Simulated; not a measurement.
LiSiN:
```xyz
6
Lattice="2.8160 0.0000 0.0000 -1.4080 2.4387 0.0000 0.0000 0.0000 9.2292" Properties=species:S:1:pos:R:3 pbc="T T T"
Li     0.0000     1.6258     2.4917
Li     1.4080     0.8129     7.1063
Si     0.0000     0.0000     0.1342
Si     0.0000     0.0000     4.7488
N      0.0000     1.6258     5.5955
N      1.4080     0.8129     0.9809
```

x, y and z are the axes in which the lattice vectors are written.

**Question.** Give the proper piezoelectric stress tensor with relaxed ions from the unnamed program at the PBEsol level (PAW).

**Answer.** In C/m², rows x, y, z, Voigt columns; mesh uncertainty up to 0.01.
```
 0.00   0.00   0.00   0.00  -0.10   0.00
 0.00   0.00   0.00  -0.10   0.00   0.00
 0.58   0.58   0.04   0.00   0.00   0.00
```

The elastic tensor of the same run (GPa):

```
 329  59.7   8.7   0.0   0.0   0.0
59.7   329   8.7   0.0   0.0   0.0
 8.7   8.7   178   0.0   0.0   0.0
 0.0   0.0   0.0  33.7   0.0   0.0
 0.0   0.0   0.0   0.0  33.7   0.0
 0.0   0.0   0.0   0.0   0.0   135
```

**Question.** Convert to strain constants d = e·S.

**Answer.** In pC/N:
```
 0.0   0.0   0.0   0.0  -3.1   0.0
 0.0   0.0   0.0  -3.1   0.0   0.0
 1.5   1.5   0.1   0.0   0.0   0.0
```

Space group P6_3mc. The start of the workflow was typed in or built on a structure type; neither database checked (COD, Materials Project) lists it. Its standing as an ambient phase is unchecked. The cell was relaxed with PBEsol under the symmetry of its start; whether a distortion lowers the energy is not shown. Signs of piezoelectric constants follow the polarity of the cell as given.

Potentials: the earlier of the program's two PAW sets. The files were generated under PBE; for other functionals the program regenerates the frozen cores, and for LDA and PBEsol the local potential too.
